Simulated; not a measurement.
# TlI: an elastic constant from a strain scan

These are results of an electronic-structure code, DFT r2SCAN, scalar-relativistic, plane waves, PAW, not measurements. Settings: plane waves to 500 eV, k-mesh 6×6×4 (Γ-centred), Gaussian smearing 0.05 eV. Spin–orbit coupling is left out, which can shift energies with elements as heavy as these. No spin polarisation. Energies are free energies at this smearing, counted from the undisturbed cell; pressure is positive in compression.

The starting cell (as given, not relaxed at this level; it stands at 0.6 GPa, and it needn't be the usual structure):

```yaml
crystal:
  lattice:
    - [2.29100, -6.46000, 0.00000]
    - [2.29100, 6.46000, 0.00000]
    - [0.00000, 0.00000, 5.25100]
  atoms:
    - { symbol: Tl, position: [0.60800, 0.39200, 0.25000] }
    - { symbol: Tl, position: [0.39200, 0.60800, 0.75000] }
    - { symbol: I, position: [0.86670, 0.13330, 0.25000] }
    - { symbol: I, position: [0.13330, 0.86670, 0.75000] }
```

The cell is strained by ε times the Voigt pattern (0, 0, 0, 0, 1, 0) (xx, yy, zz, yz, xz, xy; engineering shear) with fractional coordinates fixed. The cell holds 4 atoms in V0 = 155.43 Å³. The stress column is τ = (1/V0) dE/dε, got from the stress tensor σ (compression positive) at each point as −det(1 + εP) σ : P(1 + εP)⁻¹, with P the pattern as a tensor.

```
      ε  ΔE (meV/atom)  τ (GPa)
-0.0875         19.688   -1.903
-0.0750         14.366   -1.610
-0.0625          9.918   -1.326
-0.0500          6.316   -1.051
-0.0375          3.540   -0.782
-0.0250          1.569   -0.519
-0.0125          0.391   -0.259
 0.0000          0.000    0.000
 0.0125          0.391    0.259
 0.0250          1.569    0.519
 0.0375          3.540    0.782
 0.0500          6.316    1.051
 0.0625          9.918    1.326
 0.0750         14.366    1.610
 0.0875         19.688    1.903
 0.1000              ?        ?
```

**Question.** Which combination of elastic constants does this scan measure, and how large is it?

**Answer.** For small ε, τ = τ0 + Kε with K = pᵀCp, which for this pattern is C55 in the Cartesian frame shown. The parabola through τ at ε = -0.0125, 0 and 0.0125 has slope K = 20.7 GPa at zero. The energies per cell, E = NΔE, of the same two points give K = 2[E(ε₊)/ε₊ − E(ε₋)/ε₋]/[(ε₊ − ε₋)V0] = 20.6 GPa, in agreement. These are clamped-ion values. The start is under stress, which shifts K from the elastic constant by about the size of that stress.

**Question.** Predict the withheld row at ε = 0.1000 from the harmonic law, and compare.

**Answer.** ΔE = V0(τ0 ε + Kε²/2)/N = 25.081 meV/atom and τ = 2.07 GPa. The calculation gives 25.920 meV/atom and 2.21 GPa, a miss of 3.3 % of the harmonic energy, so the harmonic law still holds here.

Run times: 9 of the runs behind this (r2SCAN single point; inputs of 4 atoms) needed 26 to 34 s of wall time each (median 27 s), on one thread of Arm Neoverse V2. Launch command: `dft run input.yaml --threads 1 --pin off --max-ram 2560MiB --backend cpu --events-out ev --progress --plain --runs-dir out`. The hosts were shared, so the times are rough. The program was a development build.
